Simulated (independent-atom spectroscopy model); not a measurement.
Model calculation of the refractive index n = 1 − δ + i β from Henke atomic scattering factors, independent atoms; the tables cover 30 eV to 30 keV.

The intended calculation: HoB₄Rh₄, density 9.72 g/cm³, photon energy 6930.3 eV.

**Question.** This was typed. What does the program do?

```yaml
formula: HoB4Rh4
density: 9720   # g/cm3
photon_energy: 6930.3   # eV
```

**Answer.** It runs and returns δ = 3.537e-02, β = 3.238e-03. The density was typed in kg/m³, 1000 times too large, and δ and β scale with it. The sound input gives δ = 3.537e-05 and β = 3.238e-06.
